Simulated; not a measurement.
Hg3S2F2 in space group I2_13 (No. 199; Hg on 12b, S on 8a, F on 8a) at seven volumes, plane-wave PAW LDA, atoms relaxed at each in a fixed cubic cell. One row is withheld.

| V (Å³/atom) | P (GPa) | gap on the k-mesh (eV) |
|---|---|---|
| 16.479 | 5.96 | 1.95 |
| 17.022 | ? | ? |
| 17.566 | 1.51 | 1.98 |
| 18.109 | 0.00 | 1.97 |
| 18.652 | -1.10 | 1.94 |
| 19.195 | -1.88 | 1.89 |
| 19.739 | -2.59 | 1.83 |

Q: Fit the shown pressures and predict the withheld one.

A: P = (3/2)B₀(x^(7/2) − x^(5/2))[1 + (3/4)(B′ − 4)(x − 1)] with x = (V₀/V)^(2/3). Least squares on the six rows gives V₀ = 18.120 Å³/atom, B₀ = 43.0 GPa, B′ = 8.24. At V = 17.022, x = 1.0426 and P = 3.46 GPa. The run itself gave 3.47 GPa.

Q: Do the same for the gap.

A: A parabola in y = ln(V/V₀) gives E_g = 1.97 + (-0.8)y + (-10)y² eV; at y = -0.0625 that is 1.98 eV. The run gave 1.97 eV.

The workflow started from a Materials Project entry (that database holds measured and hypothetical structures alike); the Crystallography Open Database files this formula in space group No. 199, but the cells were not matched. Whether it is the stable phase at ambient conditions was not checked. The LDA relaxation kept the symmetry of its start; whether a distortion lowers the energy is not shown. Spin–orbit coupling is left out wherever it is not named.

Potentials: the later of the program's two PAW sets.
